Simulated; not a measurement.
A run. Input:

Input:
```yaml
crystal:
  lattice:
    - [-1.9556167028, 1.9556167028, 6.8938889158]
    - [1.9556167028, -1.9556167028, 6.8938889158]
    - [1.9556167028, 1.9556167028, -6.8938889158]
  atoms:
    - { symbol: Rb, position: [0.0, 0.0, 0.0] }
    - { symbol: P, position: [0.3413538087, 0.3413538087, 0.0] }
    - { symbol: P, position: [0.6586461913, 0.6586461913, 0.0] }
    - { symbol: Rh, position: [0.75, 0.25, 0.5] }
    - { symbol: Rh, position: [0.25, 0.75, 0.5] }
kpoints:
  mp_grid: { grid: [15, 15, 15] }
  band_path:
    path:
      - [[0.0, 0.0, 0.0], [0.0, 0.0, 0.5], [0.25, 0.25, 0.25], [0.0, 0.5, 0.0], [0.0, 0.0, 0.0], [0.5, 0.5, -0.5], [0.2701177275, 0.7298822725, -0.2701177275]]  # Γ-X-P-N-Γ-M-S
      - [[-0.2701177275, 0.2701177275, 0.2701177275], [0.0, 0.0, 0.0]]  # S_0-Γ
      - [[0.0, 0.0, 0.5], [-0.0402354551, 0.0402354551, 0.5]]  # X-R
      - [[0.5, 0.5, -0.0402354551], [0.5, 0.5, -0.5]]  # G-M
    npoints: 12
hamiltonian:
  xc: r2scan
  pseudopotentials: { kind: paw }
scf:
  n_extra_bands: 10
  convergence: { dr2_threshold: 0.0000000001 }
  occupations: { method: gaussian, width: 0.05 }
checkpoint: { write: metal.run }
output:
  forces: true
  stress: true
  eigenvalues: true
  cutoff_correction: 700 eV
  dos:
    e_range: [-15.0, 12.0]
    de: 0.05
    nscf_kmesh: { grid: [22, 22, 22] }
    projected: { site_lists: { cell: [P, Rb, Rh] } }
```

Output (shortened):

```
basis.fft_grid_basis auto: the FFT boxes are laid along the combinations [[1, 0, 1], [0, 1, 1], [0, 0, 1]] of the cell's own vectors, 3.911, 3.911 and 7.428 Å …
Pseudopotential: Rb, paw, valence charge 9
Pseudopotential: P, paw, valence charge 5
Pseudopotential: Rh, paw, valence charge 17
Functional definition: r2SCAN
Crystal: 5 atoms, lattice volume = 105.461 Å³
Basis set: ecut = 500 eV, 2657 PW (Γ), FFT grids on a1+a3, a2+a3, a3, exchange–correlation on 120×120×240 points (64 copies of the dense FFT grid, shifted against one another)
Bands: 37, of which v1, the nominal top of the filled ones, is band 27 counted from 1 (26 counted from 0)
Symmetry: 16 space group operations
Space group: I4/mmm (ITA 139), of the structure as read, at distance tolerance 4.7e-5 Å
k-points: 288 of 3375
SCF iter   1: F=—  HF=-17631.108996 eV  |F-HF|=—  |Δ(HF+E_count)|=         —  Δρ=6.20e-3  dr2=2.40e-2  dr2_τ=4.52e-2  ethr=1.77e-3  ⟨swp⟩=8.0  Hψ=54321  notcnv=0  defer=221
preconditioner: auto → LDOS
SCF iter   2: F=—  HF=-17631.140447 eV  |F-HF|=—  |Δ(HF+E_count)|=   3.15e-2  Δρ=1.55e-3  dr2=3.51e-3  dr2_τ=3.31e-4  ethr=4.53e-5  ⟨swp⟩=3.3  Hψ=26708  notcnv=0  defer=1445
SCF iter   3: F=—  HF=-17631.139553 eV  |F-HF|=—  |Δ(HF+E_count)|=   8.95e-4  Δρ=3.51e-4  dr2=1.38e-4  dr2_τ=1.30e-5  ethr=6.63e-6  ⟨swp⟩=2.0  Hψ=14202  notcnv=0  defer=1445
SCF iter   4: F=—  HF=-17631.139560 eV  |F-HF|=—  |Δ(HF+E_count)|=   7.41e-6  Δρ=2.24e-4  dr2=5.17e-5  dr2_τ=4.28e-6  ethr=2.61e-7  ⟨swp⟩=2.2  Hψ=16311  notcnv=0  defer=1445
SCF iter   5: F=—  HF=-17631.139551 eV  |F-HF|=—  |Δ(HF+E_count)|=   8.77e-6  Δρ=4.90e-5  dr2=3.02e-6  dr2_τ=1.47e-7  ethr=9.75e-8  ⟨swp⟩=2.0  Hψ=12799  notcnv=0  defer=1445
SCF iter   6: F=—  HF=-17631.139553 eV  |F-HF|=—  |Δ(HF+E_count)|=   1.88e-6  Δρ=1.34e-5  dr2=2.01e-7  dr2_τ=6.76e-9  ethr=5.70e-9  ⟨swp⟩=2.0  Hψ=13651  notcnv=0  defer=1445
SCF iter   7: F=—  HF=-17631.139553 eV  |F-HF|=—  |Δ(HF+E_count)|=   2.30e-8  Δρ=1.87e-6  dr2=3.90e-9  dr2_τ=7.61e-10  ethr=3.79e-10  ⟨swp⟩=2.1  Hψ=16286  notcnv=0  defer=1445
SCF iter   8: F=—  HF=-17631.139553 eV  |F-HF|=—  |Δ(HF+E_count)|=   1.11e-9  Δρ=3.81e-7  dr2=1.42e-10  dr2_τ=1.25e-11  ethr=7.36e-12  ⟨swp⟩=2.2  Hψ=14820  notcnv=0  defer=1445
SCF iter   9: F=-17631.139553 eV  HF=-17631.139553 eV  |F-HF|=3.64e-12  |Δ(HF+E_count)|=  9.09e-11  Δρ=6.25e-8  dr2=2.59e-12  dr2_τ=4.27e-13  ethr=1.00e-12  ⟨swp⟩=11.8  Hψ=57791  notcnv=0
SCF 1 converged in 9 iterations: F = -17631.139553 eV  dr2 = 2.59e-12
NSCF: frozen V_eff on 112 k-points
NSCF: frozen V_eff on 834 k-points
SCF converged after 9 iterations
Free energy (F): -17631.139553 eV
Harris-Foulkes:  -17631.139553 eV  (|F-HF|=3.64e-12)
Internal energy: -17631.137210 eV  (E = F + TS)
E sigma→0 (E₀):  -17631.138382 eV
Entropy (-TS):   -0.002343 eV (-0.469 meV/atom)
Estimated correction to a cutoff of 700 eV: -0.004558 eV
Fermi energy:    11.003914 eV
--- Per-component energies (eV) ---
  E_band       = -613.641085
  E_kinetic    = 1487.119608
  E_local      = -7829.118388  (includes V_loc(G=0)·N_el)
  E_nonlocal   = 947.623643
  E_hartree    = 3120.846243
  E_xc         = -677.900338
  E_vxc        = -914.400048  (∫ρ·V_xc dr)
  E_paw        = -10995.517199  (= ΣΔE_a)
  E_vpaw       = -603.944439  (= ΣTr[D̂ρ^β])
  E_aug_tail   = 0.001280  (compensation charges beyond the density's cutoff)
  E_vtau       = 57.384768  (kinetic-family band-sum trace: ∫τ·v_τ [+ j·A + Jᵃ·Aᵃ] dr)
  E_ewald      = -3683.123529
  E_core_change = -1.068531  (= ΣΔE_core)
  E_smearing   = -0.002343  (= −TS)
  E_closure    = 0.000000  (closes the sum)
  Σ components = -17631.139553   (vs F -17631.139553, Δ=0.00e0)
  [band-id]    e_kinetic+e_local+e_nonlocal+2·e_hartree+e_vxc+e_vpaw+e_augmentation_tail+e_vtau = -613.641089   (vs E_band -613.641085, Δ=-3.62e-6)
--- Forces (eV/Å), atoms counted from 1 ---
  atom   1  Rb     0.00000000     0.00000000     0.00000000
  atom   2  P      0.00000000     0.00000000     0.00004516
  atom   3  P      0.00000000     0.00000000    -0.00004516
  atom   4  Rh     0.00000000     0.00000000     0.00000000
  atom   5  Rh     0.00000000     0.00000000     0.00000000
  max |Σ_I F_I| component: 1.73e-18 eV/Å
--- Stress (GPa, compression-positive) ---
       -0.001031       0.000000       0.000000
        0.000000      -0.001031       0.000000
        0.000000       0.000000      -0.007198
  P = ⅓ Tr σ = -0.0031 GPa (-0.031 kbar)
--- Band table (eV; the first three rows and the last of 288) ---
  k-point 0: bands = ["-70.7748", "-70.7146", "-38.1031", "-38.1031", "-37.8095", "-37.8095", "-37.7481", "-37.6750", "-17.9375", "-2.1698", "-1.8683", "-1.3160", "-1.3160", "-0.6916", "4.4470", "4.7937", "4.7937", "4.8463", "5.1153", "6.8418", "6.8418", …
  k-point 1: bands = ["-70.7735", "-70.7159", "-38.1050", "-38.0893", "-37.8244", "-37.8082", "-37.7465", "-37.6765", "-17.9343", "-2.1300", "-1.8408", "-1.3363", "-1.3159", "-0.6936", "4.5068", "4.7244", "4.8575", "4.8816", "5.2357", "6.7517", "6.8394", …
  k-point 2: bands = ["-70.7698", "-70.7196", "-38.1103", "-38.0502", "-37.8662", "-37.8045", "-37.7418", "-37.6808", "-17.9253", "-2.0326", "-1.7638", "-1.3932", "-1.2957", "-0.6997", "4.4327", "4.8619", "4.9940", "5.0420", "5.5060", "6.4603", "6.8327", …
  k-point 287: bands = ["-70.7742", "-70.7153", "-38.1002", "-38.0999", "-37.8131", "-37.8128", "-37.7473", "-37.6758", "-17.9358", "-2.4680", "-1.3819", "-1.3119", "-1.0828", "-1.0612", "4.3981", "4.7004", "4.7553", "4.9064", "5.1803", "6.8179", "6.8284", …
```

Cost: about 7 core-minutes (a rough figure) on shared cores.

The workflow started from a Materials Project entry (that database holds measured and hypothetical structures alike); the Crystallography Open Database copy checked does not list it. Its standing as an ambient phase is unchecked. Symmetry was held in the r²SCAN relaxation; whether a distortion lowers the energy is not shown. No spin polarisation was allowed. Spin–orbit coupling is left out wherever it is not named.

Potentials: the later of the program's two PAW sets.

The program is a plane-wave DFT code.
